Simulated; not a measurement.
Relaxed MgS (rock salt):

```xyz
2
Lattice="0.0000 2.6149 2.6149 2.6149 0.0000 2.6149 2.6149 2.6149 0.0000" Properties=species:S:1:pos:R:3 pbc="T T T"
Mg     2.6149     2.6149     2.6149
S      0.0000     0.0000     0.0000
```

The atoms are displaced by Q × the pattern below (from a DFPT mode at Γ, largest move 1; Q in Å), at fixed cell. It is one choice among 3 degenerate patterns.

```csv
atom,x,y,z
Mg1,0.000,0.000,1.000
S2,0.000,0.000,-0.758
```

Method: PBE (plane waves to 420 eV, PAW, scalar-relativistic). k mesh 11×11×11 (Γ-centred), Fermi-Dirac smearing 0.05 eV. Energies are smeared free energies. MgS was relaxed with its symmetry unable to fall. The relaxation of MgS began in P3_121 and ended in this group. The zero of ΔE is the undisplaced structure.

Successive frames, forces in eV/Å:

| frame | ΔE (meV/cell) | F on Mg1 | F on S2 |
|---|---|---|---|
| Q = 0.047 Å | 9 | (0.000, 0.000, -0.218) | (0.000, 0.000, 0.218) |
| Q = 0.000 Å | 0 | (0.000, 0.000, 0.000) | (0.000, 0.000, 0.000) |
| Q = -0.047 Å | 9 | (0.000, 0.000, 0.218) | (0.000, 0.000, -0.218) |

Question: What are the energy and the forces in the next frame, Q = -0.093 Å?

Answer: ΔE (meV/cell) = 37.

| atom | Fx | Fy | Fz |
|---|---|---|---|
| Mg1 | 0.000 | 0.000 | 0.491 |
| S2 | 0.000 | 0.000 | -0.491 |

(For displaced atoms, the force is minus the slope of the energy, and its curvature is a force constant, which sets phonon frequencies.)
